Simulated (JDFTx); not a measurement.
InPt3(100) slab cut from bulk InPt3 (space group Pm-3m, indices of the conventional cell, lattice of the Materials Project entry mp-20516, not re-optimised): 6 atoms in 3 planes, a 1x1 cell of 16.15 Å² (|a| = 4.019, |b| = 4.019 Å), 4.4 Å between the outermost planes, In/Pt outermost, slab composition In2Pt4, cell height 20.0 Å, 6×6×1 k mesh, Fermi smearing 0.01 Ha, no spin polarisation. Whether this polymorph is the ambient one wasn't checked.

Profiles through the double layer of this slab, charged, in linear PCM (GLSSA13), water, 2 M KF; PBE, GBRV ultrasoft potentials, plane waves to 20/100 Ha, JDFTx (a modified build). z is the height above the outermost atoms, φ the plane-averaged electrostatic potential energy of an electron (zero in the bulk liquid), ρ_b the bound charge of solvent and ions, s the cavity shape function (0 in the solid, 1 in the liquid).

```
z (Å)  n (e/Å³)     s  φ (eV)  ρ_b (10⁻³ e/Å³)
-----  --------  ----  ------  ---------------
0.92     0.1427  0.00  -1.604             0.00
1.36     0.0449  0.00  -0.695             0.05
1.81     0.0150  0.00  -0.094             1.01
2.25     0.0050  0.13   0.013             2.47
2.70     0.0017  0.73   0.013             1.85
3.14     0.0006  0.99   0.010             0.69
3.59     0.0002  1.00   0.009             0.25
4.03     0.0001  1.00   0.007             0.09
4.47     0.0000  1.00   0.006             0.04
4.92     0.0000  1.00   0.005             0.02
5.36     0.0000  1.00   0.004             0.01
5.81     0.0000  1.00   0.003             0.01
6.25     0.0000  1.00   0.003             0.00
6.70     0.0000  1.00   0.002             0.00
7.14     0.0000  1.00   0.002             0.00
7.59     0.0000  1.00   0.001             0.00
```

Problem. Is the electrode positively or negatively charged, and roughly by how much?

Solution. Negatively: σ = -4.6 μC/cm² per face. The liquid's bound charge is of the opposite sign overall, and far from the surface φ decays with the screening length (2.1 Å).
